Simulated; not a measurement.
**RbCd$_{4}$P$_{3}$ in the program, relaxation**

The command:

```bash
dft run input.yaml --threads 2 --pin off --max-ram 2560MiB --backend cpu --events-out ev --progress --plain --runs-dir out
```

The input file (plane waves):

```yaml
crystal:
  lattice:
    - [4.44886689, -0.00213363, 0.00872023]
    - [-0.00213363, 4.43303422, -0.00085285]
    - [0.02163002, -0.00211647, 10.99150854]
  atoms:
    - { symbol: Rb, position: [0.998076, 0.948097, 0.513887] }
    - { symbol: Cd, position: [0.050846, 0.603082, 0.152027] }
    - { symbol: Cd, position: [0.511147, 0.001939, 0.159186] }
    - { symbol: Cd, position: [0.9962, 0.456088, 0.845794] }
    - { symbol: Cd, position: [0.517195, 0.966929, 0.843833] }
    - { symbol: P, position: [0.432804, 0.506513, 0.325486] }
    - { symbol: P, position: [0.505226, 0.540623, 0.71987] }
    - { symbol: P, position: [0.027972, 0.037498, 0.00307] }
kpoints:
  mp_grid: { grid: [4, 4, 2], shift: [0.5, 0.0, 0.5] }
magnetization:
  spin_polarized: false
scf:
  occupations: { method: cold, width: 0.014 }
  lower_state_search: "off"
hamiltonian:
  pseudopotentials: { kind: paw }
  xc: r2scan
basis:
  ecutwfc: 500
  fft_grid_basis: typed
relax:
  max_steps: 60
  cell: { p_target: 5.0 }
output:
  forces: true
  stress: true
  eigenvalues: true
  populations: true
  elf: true
  write_potential: true
  volumetric_format: npy
  dos:
    e_range: [-12, 8]
    de: 0.05
    projected: { site_lists: { Cd: [Cd], P: [P], Rb: [Rb] } }
  write_density: true
  bader: false
checkpoint:
  read: saved_state
```

Origin of the cell: a known structure type with other elements, at an estimated volume, so it need not be a known compound.

The saved state is a converged single point of the same cell.

Steps («new basis» is an SCF on plane waves selected anew at the same cell):

```tsv
step	ΔH (meV/atom)	max force component (eV/Å)	P (GPa)	volume (Å³)	SCF iterations	step was
1	0.0	1.904	-0.32	216.77	6	accepted
2	-189.8	0.860	2.65	200.17	8	accepted
3	-253.4	0.568	5.49	187.75	7	accepted
4	-279.1	0.181	4.45	183.41	7	accepted
5	-282.0	0.163	5.73	179.62	7	accepted
6	-283.2	0.040	4.90	182.02	6	accepted
7	-283.3	0.019	5.02	181.53	6	accepted
8	-283.3	0.003	5.01	181.53	5	accepted
9	-282.4	0.004	4.98	181.53	7	new basis
```

The starting structure.

Space group P1 (No. 1); the run's cell has a = 4.449 Å, b = 4.433 Å, c = 10.992 Å, α = 90.02°, β = 89.77°, γ = 90.06°. Shortest distances: Cd–P 2.33 Å, Cd–Cd 2.71 Å, P–Rb 3.44 Å.

After:

Space group Pmmm (No. 47); the run's cell has a = 4.283 Å, b = 4.310 Å, c = 9.832 Å, α = 89.99°, β = 89.98°, γ = 90.01°. Shortest distances: Cd–P 2.58 Å, Cd–Cd 3.04 Å, P–Rb 3.52 Å, P–P 3.56 Å.

```
CELL_PARAMETERS angstrom
4.28333 -0.00032 0.00033
-0.00030 4.31033 0.00039
0.00238 0.00081 9.83220
ATOMIC_POSITIONS crystal
Rb 0.00496 0.00786 0.50794
Cd 0.00478 0.50753 0.18040
Cd 0.50470 0.00755 0.17982
Cd 0.00510 0.50760 0.83533
Cd 0.50506 0.00759 0.83602
P 0.50472 0.50754 0.32682
P 0.50521 0.50762 0.68894
P 0.00493 0.00747 0.00787
```

* Enthalpy lowered by: 282.4 meV/atom
* Volume change: -16.26 %
* Final pressure: 4.98 GPa
* Relaxation steps listed: 9
* Gap on the mesh: 1.53 eV

The run took 5.4 min on 2 threads of Arm Neoverse V1, on a shared host, peak memory 1 GiB, from a saved density.
